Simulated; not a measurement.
MgO in space group P6_3/mmc (No. 194; Mg on 2c, O on 2d) at seven volumes, LDA in a plane-wave PAW code, shape and atoms relaxed at each. One row is withheld.

```json
[
 {"V (Å³/atom)": "9.709", "P (GPa)": "16.19", "gap on the k-mesh (eV)": "3.99"},
 {"V (Å³/atom)": "10.029", "P (GPa)": "9.94", "gap on the k-mesh (eV)": "3.81"},
 {"V (Å³/atom)": "10.349", "P (GPa)": "4.58", "gap on the k-mesh (eV)": "3.65"},
 {"V (Å³/atom)": "10.669", "P (GPa)": "-0.01", "gap on the k-mesh (eV)": "3.49"},
 {"V (Å³/atom)": "10.989", "P (GPa)": "-3.95", "gap on the k-mesh (eV)": "3.34"},
 {"V (Å³/atom)": "11.310", "P (GPa)": "-7.33", "gap on the k-mesh (eV)": "3.20"},
 {"V (Å³/atom)": "11.630", "P (GPa)": "?", "gap on the k-mesh (eV)": "?"}
]
```

Task: Fit the shown pressures and predict the withheld one.

Result: P = (3/2)B₀(x^(7/2) − x^(5/2))[1 + (3/4)(B′ − 4)(x − 1)] with x = (V₀/V)^(2/3). Least squares on the six rows gives V₀ = 10.668 Å³/atom, B₀ = 142 GPa, B′ = 4.11. At V = 11.630, x = 0.9441 and P = -10.27 GPa. The run itself gave -10.23 GPa.

Task: Do the same for the gap.

Result: A parabola in y = ln(V/V₀) gives E_g = 3.49 + (-5.1)y + (2)y² eV; at y = 0.0863 that is 3.07 eV. The run gave 3.07 eV.

The workflow started from a Materials Project entry (that database holds measured and hypothetical structures alike); the Crystallography Open Database copy checked does not list it. It is not the phase usual at ambient conditions (space group No. 225). Symmetry was held in the LDA relaxation; phonons on a q-mesh show no instability.

Potentials: the later of the program's two PAW sets.
